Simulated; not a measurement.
**Stability checks on a candidate for Sn₂SeS**

The cell was found from a structure generator's guess, not taken from experiment.

These are results of an electronic-structure code, DFT PBE, scalar-relativistic, plane waves, PAW, not measurements. Plane waves to 420 eV, a 6×8×4 mesh through Γ for the 8-atom cell and 0.02 eV Gaussian smearing; no spin polarisation.

```
CELL_PARAMETERS angstrom
4.55028 0.00000 0.00000
0.00000 4.11177 0.00000
-0.06212 0.00000 11.56164
ATOMIC_POSITIONS crystal
Sn 0.64282 0.25000 0.61346
Sn 0.11093 0.75000 0.87164
Sn 0.88907 0.25000 0.12836
Sn 0.35718 0.75000 0.38654
Se 0.47348 0.75000 0.14998
Se 0.52652 0.25000 0.85002
S 0.98179 0.25000 0.35582
S 0.01821 0.75000 0.64418
```

The zero of energy is the elements' standard structures at the same level; no fitted shifts are applied. The references include grey tin.

**Question.** These tests were run: energy against the elements; phonons on a 2×2×1 q mesh; elastic tensor. What do they show?

**Answer.**

```
                       test                                                                                    result
energy against the elements                                                                            −0.443 eV/atom
  phonons on a 2×2×1 q mesh  no imaginary mode on the mesh, but the interpolation dips to 18i cm⁻¹ between its points
             elastic tensor                                                                   least eigenvalue 12 GPa
```

It fails none of these tests outright. Other phases of the system weren't compared here, so this isn't yet thermodynamic stability. Undecided within the accuracy: phonons on a 2×2×1 q mesh.

Weakly bound directions are ill-defined at this level, which has no dispersion term. The reference forms of S and Se are held partly by dispersion forces, which this level lacks. The run for the phonons used a 6×8×4 k mesh. The run for the elastic tensor used a 6×8×4 k mesh.

Wall-clock times, where recorded: PBE single point (8 atoms), 3.1 s; PBE cell relaxation (8 atoms), 27 s; PBE elastic-constant run (8 atoms), 22 min; PBE phonon run, 36 min. They ran on 4 threads of Arm Neoverse V1. Launch command: `dft run input.yaml --threads 4 --pin off --max-ram 8192MiB --backend cpu --events-out ev --progress --plain --runs-dir out`. The times give a sense of scale, and aren't a controlled comparison. The hosts were shared, so the times are rough. The program was a development build.
